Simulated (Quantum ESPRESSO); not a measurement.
```
CaHI
1.0
    4.04346     0.00000     0.00000
    0.00000     4.04346     0.00000
    0.00000     0.00000     9.24970
Ca H I
2 2 2
Direct
  0.00000   0.50000   0.12946
  0.50000   0.00000   0.87054
  0.50000   0.50000   0.00000
  0.00000   0.00000   0.00000
  0.00000   0.50000   0.69907
  0.50000   0.00000   0.30093
```
The cell was made here from a computed Materials Project entry: strained by -1 % along the unique axis and by +0.5 % across it, atoms relaxed (PBE without dispersion, pw.x of a modified build of Quantum ESPRESSO, symmetry kept). The parent is CaHI in P4/nmm; whether this form has been observed was not checked. Stability against distortions was not tested. The layers lie 3.7 Å apart; this gap hangs on dispersion, and neither it nor the stacking was checked against the measured crystal.

A lattice sum over point charges, one formal value an element (Ca +2, H -1, I -1), with no Sternheimer factor, costs far less than a self-consistent run. Taken along the main axis of each site's self-consistent tensor, it gives:

```
site             V along that axis, point charges (a.u.)
---------------  ---------------------------------------
Ca (atoms 1, 2)                                    0.000
I (atoms 5, 6)                                    -0.005
```

Q: How do the values of a PBE PAW density (pw.x of Quantum ESPRESSO, JTH datasets) with the all-electron reconstruction of Petrilli and co-workers compare?

A: 
```json
[
 {"site": "Ca", "Vzz, PAW (a.u.)": "0.152", "PAW over point charges": "–"},
 {"site": "I", "Vzz, PAW (a.u.)": "-0.175", "PAW over point charges": "34"}
]
```
  Cores are frozen. Ca, I had no test against all-electron runs. Spin–orbit coupling is left out, a limit on I.
